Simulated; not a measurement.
**rocksalt-structured CmAs**

Method: PBEsol, scalar-relativistic; collinear spin; PAW, 420 eV, Γ-centred 10×10×10 mesh, 0.05 eV Gaussian smearing. The datasets are the program's generated set soft_2.

```
CELL_PARAMETERS angstrom
0.00000 2.91061 2.91061
2.91061 0.00000 2.91061
2.91061 2.91061 0.00000
ATOMIC_POSITIONS crystal
Cm 0.50000 0.50000 0.50000
As 0.00000 0.00000 0.00000
```

The start was a prototype's sites filled with these elements; the Crystallography Open Database holds the compound in this structure.

Magnetic state: ferromagnetic, site spin moments Cm 6.65; As -0.08 μB.

Which orbitals carry the states at the Fermi level, and how many states are there?

Within 0.1 eV of it: Cm 6d 53 %, As 4p 27 %, Cm 5f 18 % (shares among the projected shells; no valence p shell of Cm is among them). The density of states at the Fermi level is about 0.34 states/eV per cell, averaged over 0.3 eV.

Density of states (tetrahedra, averaged over 0.3 eV; states/eV per cell of 2 atoms; energy in eV from the Fermi level; projections on Löwdin-orthogonalised atomic orbitals, summed over sites):

```
    E  total  Cm 5f up  Cm 5f down  As 4p  Cm 6d up  Cm 6d down
-5.20    0.0       0.0         0.0    0.0       0.0         0.0
-4.90    0.1       0.0         0.0    0.0       0.0         0.0
-4.60    0.3       0.0         0.0    0.1       0.1         0.0
-4.30    0.7       0.0         0.0    0.3       0.1         0.1
-4.00    1.1       0.1         0.0    0.5       0.2         0.1
-3.70    1.5       0.2         0.0    0.7       0.1         0.1
-3.40    1.2       0.3         0.0    0.5       0.1         0.1
-3.10    3.8       2.6         0.0    0.8       0.1         0.1
-2.80   13.4      12.1         0.0    0.8       0.3         0.1
-2.50    6.9       6.0         0.0    0.5       0.2         0.0
-2.20    2.2       0.5         0.0    1.0       0.4         0.2
-1.90    4.8       0.4         0.1    2.6       0.5         0.9
-1.60    3.2       0.3         0.1    1.6       0.5         0.5
-1.30    2.1       0.2         0.2    1.0       0.4         0.2
-1.00    1.1       0.1         0.1    0.5       0.3         0.0
-0.70    0.5       0.1         0.0    0.2       0.2         0.0
-0.40    0.3       0.0         0.0    0.2       0.1         0.0
-0.10    0.3       0.0         0.0    0.1       0.1         0.1
 0.20    0.5       0.0         0.1    0.1       0.1         0.2
 0.50    1.7       0.0         1.0    0.1       0.1         0.4
 0.80    4.6       0.0         4.0    0.1       0.2         0.2
 1.10   12.6       0.0        11.9    0.1       0.2         0.2
 1.40    4.3       0.0         3.6    0.2       0.3         0.3
 1.70    1.2       0.0         0.6    0.1       0.3         0.1
 2.00    0.9       0.0         0.2    0.1       0.4         0.1
 2.30    1.2       0.0         0.2    0.2       0.5         0.2
 2.60    1.2       0.0         0.2    0.1       0.5         0.2
 2.90    1.2       0.0         0.1    0.1       0.5         0.3
 3.20    1.5       0.0         0.1    0.1       0.7         0.4
 3.50    2.0       0.0         0.1    0.2       0.8         0.5
 3.80    2.1       0.0         0.1    0.2       1.0         0.4
 4.10    2.5       0.0         0.1    0.2       1.2         0.5
 4.40    2.3       0.0         0.1    0.2       0.9         0.7
 4.70    1.7       0.0         0.0    0.2       0.3         0.8
 5.00    2.5       0.0         0.0    0.3       0.9         0.8
 5.30    2.5       0.0         0.0    0.3       0.5         1.0
 5.60    2.2       0.0         0.0    0.3       0.4         0.9
 5.90    1.3       0.0         0.0    0.3       0.3         0.3
```

Formal charges Cm³⁺, As³⁻ leave Cm³⁺ with an open 5f⁷ shell. The run still finds no gap: within 0.1 eV of the Fermi level the projected states are 53 % Cm 6d, 27 % As 4p, 18 % Cm 5f.

Hund's first rule gives Cm³⁺ with 7 f electrons 7 unpaired spins, a spin moment of 7 μB; the run has 6.65 μB on Cm (atomic spheres) and 7.15 f electrons on orthogonalised orbitals. The moment is close to the ion's, so in this run the shell is localised and nearly fully polarised.

Without a U the 5f levels of Cm lie too near the Fermi level, so their share of the states there, and what hangs on it, is overstated. No spin–orbit coupling, a notable omission for heavy elements. The run wasn't fully tested for a lower electronic state. Site moments are of spin, integrated over atomic spheres. Only parallel moments were tried, so the real magnetic order may be another. The relaxed cell is 4 % smaller in volume than the cell of this structure in the Crystallography Open Database (25.68 Å³/atom, 1975).

A run of the calculation behind this (2 atoms in its input, 2 SCF iterations) took 7.5 s (wall time) on 4 threads (processor not recorded). Launch command: `dft run input.yaml --threads 4 --pin off --max-ram 4096MiB --backend cpu --events-out ev --progress --plain --runs-dir out`. The program was a development build.
